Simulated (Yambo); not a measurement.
Yambo run on SiO₂ (space group Cc, No. 9). The wavefunctions come from this Quantum ESPRESSO step (PBEsol, PseudoDojo standard norm-conserving files, scalar-relativistic):

```
&CONTROL
  calculation = 'nscf'
  pseudo_dir = './pseudo'
  outdir = './out'
/
&SYSTEM
  ibrav = 0
  nat = 12
  ntyp = 2
  ecutwfc = 84.0
  ecutrho = 336.0
  occupations = 'fixed'
  force_symmorphic = .true.
  nbnd = 263
/
&ELECTRONS
  conv_thr = 1.2000000000000002e-08
  diago_full_acc = .true.
  diago_thr_init = 1e-08
/
ATOMIC_SPECIES
O 15.9990 O.upf
Si 28.0850 Si.upf
CELL_PARAMETERS angstrom
  2.522395000000  -4.333520000000   0.000000000000
  2.522395000000   4.333520000000   0.000000000000
 -0.239016000000   0.000000000000   8.316616000000
ATOMIC_POSITIONS crystal
O   0.445560000000   0.789560000000   0.024520000000
O   0.789560000000   0.445560000000   0.524520000000
O   0.585110000000   0.685710000000   0.314440000000
O   0.685710000000   0.585110000000   0.814440000000
O   0.440010000000   0.113630000000   0.274990000000
O   0.113630000000   0.440010000000   0.774990000000
O   0.540250000000   0.010950000000   0.734550000000
O   0.010950000000   0.540250000000   0.234550000000
Si   0.779370000000   0.369930000000   0.711720000000
Si   0.369930000000   0.779370000000   0.211720000000
Si   0.446210000000   0.708090000000   0.837480000000
Si   0.708090000000   0.446210000000   0.337480000000
K_POINTS automatic
2 2 1 0 0 0
```

Yambo input:

```
rim_cut
gw0
dyson
el_el_corr
HF_and_locXC
ppa
em1d
RandQpts= 1000000
RandGvec= 1 Ry
EXXRLvcs= 84 Ry
VXCRLvcs= 336 Ry
Chimod= "HARTREE"
% BndsRnXp
 1 | 262 |
%
NGsBlkXp= 7 Ry
% LongDrXp
 1.0 | 1.0 | 1.0 |
%
PPAPntXp= 27.2114 eV
% GbndRnge
 1 | 262 |
%
GTermKind= "BG"
DysSolver= "n"
ExtendOut
% QPkrange
 1 | 1 | 32 | 33 |
 2 | 2 | 32 | 33 |
 3 | 3 | 32 | 33 |
 4 | 4 | 32 | 33 |
%
```

k points by index: 1 = Γ, 2 = (0, -0.5, 0), 3 = (-0.5, -0.5, 0), 4 = (0.5, 0, 0).

Resulting energies as the program prints them:

```
#    K-point    Band    Eo [eV]    E [eV]    E-Eo [eV]    Vxc [eV]    Vnlxc [eV]    Sc|Eo [eV]    Sc|E [eV]    dSc/dw|Eo [eV]    Re(Z)    Im(Z)
#
    1    32    0.000000    -1.807596    -1.807596    -19.87636    -25.74329    3.675612    4.059332    -5.776154    0.824898    -0.996852E-3
    1    33    5.731841    6.791390    1.059549    -9.366823    -5.249811    -2.918245    -3.057464    -3.575185    0.883871    -0.716135E-3
    2    32    -0.020512    -1.827983    -1.807471    -19.89749    -25.76676    3.677843    4.061792    -5.780002    0.824801    -0.997389E-3
    2    33    7.971214    9.487537    1.516323    -11.57323    -6.626203    -3.204649    -3.430704    -4.056493    0.870266    -0.792729E-3
    3    32    -0.181646    -2.015912    -1.834266    -19.68859    -25.56967    3.658138    4.046809    -5.765626    0.825161    -0.998860E-3
    3    33    8.041934    9.578014    1.536080    -11.68719    -6.680750    -3.240189    -3.470363    -4.077280    0.869688    -0.793467E-3
    4    32    -0.020512    -1.828032    -1.807520    -19.89749    -25.76677    3.677773    4.061754    -5.780318    0.824794    -0.997512E-3
    4    33    7.971214    9.487465    1.516251    -11.57323    -6.626194    -3.204730    -3.430785    -4.056693    0.870260    -0.792770E-3
```
(The two width columns are left out.) Convergence of these settings isn't established.

Geometry of the Materials Project entry, not relaxed at this level.

This is not the ordinary phase of the substance.
